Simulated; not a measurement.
## Convergence of ThAu$_{2}$

```
CELL_PARAMETERS angstrom
4.74700 0.00000 0.00000
-2.37350 4.11102 0.00000
0.00000 0.00000 3.42100
ATOMIC_POSITIONS crystal
Th 0.00000 0.00000 0.00000
Au 0.33333 0.66667 0.50000
Au 0.66667 0.33333 0.50000
```

Atom numbers follow the list: Th1, Au2, Au3.

The cell is COD entry 1510470, as deposited and not checked against the literature; nothing was relaxed.

Spin–orbit coupling is left out, though it moves levels of the heavy atoms by tenths of an eV or more.

The calculation used DFT, PBE, all-electron LAPW, scalar-relativistic.

Sampling and basis: a Γ-centred 8×8×10 k mesh, Fermi–Dirac smearing of 0.03 eV, basis error target 1 meV/atom, no spin polarisation. One setting is then changed at a time.

| basis error target (meV/atom) | free energy less the base's (meV/atom) | P (GPa) | cutoff chosen (eV) |
| --- | --- | --- | --- |
| 1 (base) | 0.0 | 4.33 | 279 |
| 3 | ? | 4.33 | 248 |
| 10 | 2.2 | 4.35 | 215 |
| 30 | ? | 4.39 | 187 |
| 0.1 | -0.2 | 4.32 | 350 |

Question: What belongs in the row "3", column "free energy less the base's (meV/atom)"?

Answer: 0.5.

Question: Fill in "free energy less the base's (meV/atom)" for the row "30".

Answer: 7.0.

Timing: 5 timed runs behind this (inputs of 3 atoms) took 30 s to 2.3 min of wall time each (median 62 s), on one thread of Arm Neoverse V2 (where recorded). Some hosts were shared, and the program was a development build.
